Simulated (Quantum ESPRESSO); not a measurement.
Field gradients of Na₂WO₄ from PBE PAW (JTH datasets; density from pw.x of a modified build of Quantum ESPRESSO, gradients reconstructed from it by a script), 30 Ha, k-mesh 4×4×4 through Γ:

```yaml
crystal:
  lattice:
    - [0.00000, 4.53744, 4.53744]
    - [4.53744, 0.00000, 4.53744]
    - [4.53744, 4.53744, 0.00000]
  atoms:
    - { symbol: Na, position: [0.12500, 0.62500, 0.62500] }
    - { symbol: Na, position: [0.62500, 0.62500, 0.12500] }
    - { symbol: Na, position: [0.62500, 0.12500, 0.62500] }
    - { symbol: Na, position: [0.62500, 0.62500, 0.62500] }
    - { symbol: W, position: [0.25000, 0.25000, 0.25000] }
    - { symbol: W, position: [0.00000, 0.00000, 0.00000] }
    - { symbol: O, position: [0.90767, 0.36411, 0.36411] }
    - { symbol: O, position: [0.88589, 0.88589, 0.34233] }
    - { symbol: O, position: [0.36411, 0.90767, 0.36411] }
    - { symbol: O, position: [0.88589, 0.88589, 0.88589] }
    - { symbol: O, position: [0.36411, 0.36411, 0.36411] }
    - { symbol: O, position: [0.88589, 0.34233, 0.88589] }
    - { symbol: O, position: [0.36411, 0.36411, 0.90767] }
    - { symbol: O, position: [0.34233, 0.88589, 0.88589] }
```
Geometry: a computed entry of the Materials Project; it was not checked against measured cells. It is Na2WO4 in Fd-3m; whether this form has been observed was not checked. Stability against distortions was not tested. The run has no spin polarisation.

Vzz is the sum of three terms, each taken along its main axis: the smooth valence density, the ions (nucleus and frozen core) with the augmentation charges of all other spheres, and the all-electron minus smooth density in the atom's own sphere. The split hangs on the datasets.  Cores are frozen. Against all-electron runs on small test molecules, this scheme's |Vzz| missed by −2 to +6 % on O. Na had no test against all-electron runs.

```json
[
 {"site": "Na (atoms 1, 2, 3, 4)", "smooth valence density": "0.049", "ions and other spheres": "-0.038", "own sphere": "___", "Vzz (a.u.)": "___"},
 {"site": "O (atoms 7, 8, 9, 10, 11, 12, …)", "smooth valence density": "-0.309", "ions and other spheres": "0.388", "own sphere": "___", "Vzz (a.u.)": "___"}
]
```

Problem. Fill in the missing entries.

Solution. 
- Na (atoms 1, 2, 3, 4), own sphere: 0.087
- Na (atoms 1, 2, 3, 4), Vzz (a.u.): 0.098
- O (atoms 7, 8, 9, 10, 11, 12, …), own sphere: 0.130
- O (atoms 7, 8, 9, 10, 11, 12, …), Vzz (a.u.): 0.209
